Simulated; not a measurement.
**Property card for two-dimensional Sc$_{2}$F$_{2}$N**

Sc2F2N:
```
CELL_PARAMETERS angstrom
      3.19620     0.00000     0.00000
     -1.59810     2.76799     0.00000
      0.00000     0.00000    36.00000
ATOMIC_POSITIONS crystal
  F  0.33333 0.66667 0.43287
  Sc 0.66667 0.33333 0.46602
  N  0.00000 0.00000 0.50000
  Sc 0.33333 0.66667 0.53398
  F  0.66667 0.33333 0.56713
```
Free-standing layer in the xy plane with vacuum along z and no interaction between images.

Method: PBE (plane waves, PAW). Lattice and atoms are relaxed at this level; other levels are named.

Structure:

```json
{
 "In-plane lattice": "a = 3.196 Å",
 "distance_between_the_outermost_nuclei": "4.83 Å"
}
```

Electronic structure:

```json
{
 "electronic_character": "metallic",
 "work_function": "3.79 eV"
}
```

Phonons:

```json
{
  "highest_zone_centre_frequency": "546 cm⁻¹",
  "Dynamical stability at Γ": "no clearly imaginary mode"
}
```

Space group P-3m1 (M2XT2 MXene (fcc sites)-type). The layer was typed in or built on a layer type; whether it exists free-standing was not checked. Symmetry was held in the PBE relaxation. The workflow began spin-polarised and lost its moments. As this level gives no gap, phonon frequencies hold no LO–TO term and depend on the k-mesh and smearing (Fermi–Dirac, 0.1 eV here).

Potentials: the later of the program's two PAW sets.
